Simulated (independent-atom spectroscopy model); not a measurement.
Calculated for a thin film: kinematic factor at the mean atomic weight, Rutherford cross section in the laboratory frame with L'Ecuyer screening, area = atoms × cross section. Energy loss, isotope splitting and nuclear resonances are left out, resolution is ideal, and atoms about as light as the ion give no peak. Conditions: 2 MeV ⁴He ions, scattering angle 160°.

Question: Which composition gives this spectrum?

```csv
energy (keV),relative intensity
1728,100.0
1755,78.7
1848,97.6
```

In this model the signal per atom, relative to the largest, is 0.341 for the peak at 1728, 0.403 for the peak at 1755, 1.00 for the peak at 1848.

A. Sn₂PdAu
B. Sn₂Pd₂Au₃
C. Sn₂Pd₃Au
D. Sn₂Pd₂Au

Answer: C. Assignments: 1728 Pd, 1755 Sn, 1848 Au. Intensity over signal per atom gives Pd 100.0/0.341 ≈ 290, Sn 78.7/0.403 ≈ 200, Au 97.6/1.00 ≈ 98, in the ratio 3 : 2 : 1.
